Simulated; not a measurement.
AlN (rock salt) was relaxed and computed twice (plane waves, PAW), once with PBE and once with r²SCAN.

|  | run 1 | run 2 |
|---|---|---|
| cell | a = b = c = 4.070 Å, α = β = γ = 90.00° | a = 4.0365 Å, b = 4.0365 Å, c = 4.0365 Å, α = 90.00°, β = 90.00°, γ = 90.00° |
| gap (eV) | 4.44 | 5.53 |
| ΔH_f (eV/atom) | -1.19 | -1.46 |
| B₀ by P(V) fit (GPa) | 251 | 276 |
| electron conductivity mass (mₑ) | 0.39 | 0.39 |

Q: Which run used which functional?

A: Run 1 is PBE, run 2 is r²SCAN.

Not the usual ambient phase: AlN, rock salt. All cells were relaxed under the symmetry of their starts (and spin orders); stability against distortions was not tested throughout.

Potentials: the earlier of the program's two PAW sets. The files were generated under PBE; for other functionals the program regenerates the frozen cores, and for LDA and PBEsol the local potential too.

The program is a plane-wave DFT code.

Formation energies count from the lowest solids of the elements computed at the same level, not from gases.
